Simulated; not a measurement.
## Computed properties of Cr₂B

Cr₂B:
```
Cr2B
1.0
   -2.55474     2.55474     2.12163
    2.55474    -2.55474     2.12163
    2.55474     2.55474    -2.12163
Cr B
4 2
Direct
  0.66602   0.16602   0.83204
  0.16602   0.33398   0.50000
  0.33398   0.83398   0.16796
  0.83398   0.66602   0.50000
  0.25000   0.25000   0.00000
  0.75000   0.75000   0.00000
```

Space group I4/mcm (No. 140); conventional cell a = b = 5.1095 Å, c = 4.2433 Å, α = β = γ = 90.00°.

Method: plane-wave PAW r²SCAN. The cell and atoms are relaxed at this level. Other levels are named where they apply.

### Cell and energy

```yaml
volume_per_atom: 9.23 Å³
density: 6.88 g/cm³
Formation energy from the elements (no fitted shifts): -0.22 eV/atom
```

### Electronic structure

```yaml
electronic_character: metallic (no gap)
Density of states at the Fermi level: 0.69 states/eV per atom (mean over ±0.08 eV)
```

### Magnetism

```yaml
magnetic_order: non-magnetic (starting moments vanished)
```

### Mechanics

```yaml
Bulk modulus (Birch–Murnaghan fit): 312 GPa
Pressure derivative B′: 4.1
```

### Charges

```yaml
bader_charges: Cr +0.55, B -1.11 e
```

The workflow started from an entry of the Crystallography Open Database (COD). Whether it is the stable phase at ambient conditions was not checked. The r²SCAN relaxation kept the symmetry of its start; whether a distortion lowers the energy is not shown. The workflow began spin-polarised and lost its moments. The references are the lowest solids computed at this level, not always the standard phases.

Potentials: the later of the program's two PAW sets.
